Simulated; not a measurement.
**Al3GaN4: Y on the Al sites**

The calculation used DFT r2SCAN, scalar-relativistic, plane waves, PAW. Settings: 500 eV cutoff, 6×6×6 k-mesh, Gaussian smearing of 0.02 eV, no spin polarisation.

Reference structure (relaxed):

```
Al Ga N
1.0
    -4.40124    4.40124    0.00000
     0.00000    4.40124   -4.40124
    -4.40124    0.00000   -4.40124
Al Ga N
6 2 8
Direct
  0.00000 0.50000 0.50000
  0.50000 0.00000 0.00000
  0.50000 0.50000 0.00000
  0.00000 0.00000 0.50000
  0.00000 0.50000 0.00000
  0.50000 0.00000 0.50000
  0.00000 0.00000 0.00000
  0.50000 0.50000 0.50000
  0.62777 0.11669 0.62777
  0.12777 0.61669 0.12777
  0.62777 0.62777 0.62777
  0.12777 0.12777 0.12777
  0.11669 0.62777 0.62777
  0.61669 0.12777 0.12777
  0.62777 0.62777 0.11669
  0.12777 0.12777 0.61669
```

Y takes some of the 6 Al sites (atoms counted from 1 in the order above); cell and atoms are relaxed within the symmetry of each ordered start. The mixing energy is per mixed site over the two end members in this structure and cell, which needn't be the stable phases, so a gain doesn't show that the mixture is stable. These are small ordered cells, not random alloys. Gaps are generalised Kohn–Sham gaps, read on the k-mesh where the zone wasn't searched.

(1) Give the relaxed cell with Y on sites 1 3 5.

Answers

(1)
```xyz
16
Lattice="-4.7224 4.7224 0.0000 0.0890 4.8114 -4.8114 -4.7224 0.0000 -4.7224" Properties=species:S:1:pos:R:3 pbc="T T T"
Y    -2.3300    2.3924   -4.7545
Al   -2.3995    2.3230   -0.0026
Y    -2.3300    4.7545   -2.3924
Al   -2.3995    0.0026   -2.3230
Y     0.0321    2.3924   -2.3924
Al   -4.7198    2.3230   -2.3230
Ga   -0.0124   -0.0124    0.0124
Ga   -4.5936    4.8513   -4.8513
N    -5.9348    3.5100   -3.5100
N    -1.0234    3.6990   -3.6990
N    -5.6489    6.0060   -6.0060
N    -1.3181    1.1106   -1.1106
N    -3.4388    3.7959   -6.0060
N    -3.6118    3.4043   -1.1106
N    -3.4388    6.0060   -3.7959
N    -3.6118    1.1106   -3.4043
```
Mixing energy 499.3 meV/site, space group R3m (160).

Cost: 6 runs of about 120 core-minutes in all, on Intel Xeon Processor @ 2.50GHz (Skylake/Cascade Lake) (shared hosts).